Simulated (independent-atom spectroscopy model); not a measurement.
## Electron-excited X-ray lines of RbTh₂F₉

Material: RbTh₂F₉, density 6.105 g/cm³ (from a DFT-relaxed cell). Calculated thin-foil intensities (RBEB ionisation, xraylib yields and rates) for an ideal detector. Only a fixed set of main lines is modelled (Kα, Kβ; from Sc Lℓ, Lη, Lα, Lβ1-4,6,15, Lγ1-3; from Gd Mα and Mβ, which are rough), and Siegbahn partners within 80 eV are merged at their weighted mean. Lines under 0.5 % are left out.

Conditions: 200 keV beam, spectrum up to 10 keV.

```tsv
energy (keV)	assignment	relative intensity
0.677	F Kα1,2	100.0
1.482	Rb Lℓ	0.82
1.694	Rb Lα1,2	20.1
1.752	Rb Lβ1	8.6
1.823	Rb Lβ3,4	1.2
2.996	Th Mα1,2	70.0
3.147	Th Mβ	40.9
```

Question: How do the shares of the listed intensity compare with the atomic fractions?

Answer: Th: 45.9 % of the intensity, 16.7 % of the atoms; F: 41.4 % of the intensity, 75.0 % of the atoms; Rb: 12.7 % of the intensity, 8.3 % of the atoms. Ionisation cross sections and fluorescence yields differ from line to line.
